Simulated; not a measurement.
A distorted cell of HfO₂ (rutile):

```yaml
crystal:
  lattice:
    - [4.78891, 0.00000, 0.00000]
    - [0.00000, 4.78891, 0.00000]
    - [0.00000, 0.00000, 3.18580]
  atoms:
    - { symbol: Hf, position: [0.00000, 0.00000, 0.00000] }
    - { symbol: Hf, position: [0.50000, 0.50000, 0.50000] }
    - { symbol: O, position: [0.19511, 0.80489, 0.49901] }
    - { symbol: O, position: [0.80489, 0.19511, 0.50099] }
    - { symbol: O, position: [0.69511, 0.69511, 0.02930] }
    - { symbol: O, position: [0.30489, 0.30489, 0.97070] }
```

The numbers are results of LDA (plane waves to 420 eV, PAW, scalar-relativistic), not measurements. k mesh 7×7×10 (Γ-centred), Fermi-Dirac smearing 0.05 eV. Compression counts positive. HfO2 is run without spin polarisation. HfO2 was relaxed with its symmetry unable to fall. Spin-orbit coupling is left out, though Hf is heavy. This structure of HfO2 comes from the Materials Project and wasn't matched to a measured cell, so whether it has been observed is unchecked; the measured ambient cells at hand have space group No. 14 or 225.

Problem. What forces act on the atoms (eV/Å, Cartesian)?

Solution. 
| atom | Fx | Fy | Fz |
|---|---|---|---|
| Hf1 | 0.000 | 0.000 | 0.000 |
| Hf2 | 0.000 | 0.000 | 0.000 |
| O3 | -0.011 | 0.012 | 0.045 |
| O4 | 0.011 | -0.012 | -0.045 |
| O5 | 0.177 | 0.177 | -1.373 |
| O6 | -0.177 | -0.177 | 1.373 |

Problem. Give the stress tensor in GPa and the pressure.

Solution. 
```
    0.8      0.6     -3.6
    0.6      0.8     -3.9
   -3.6     -3.9      1.1
```
The pressure, a third of the trace, is 0.9 GPa.

(For displaced atoms, the force is minus the slope of the energy, and its curvature is a force constant, which sets phonon frequencies.)
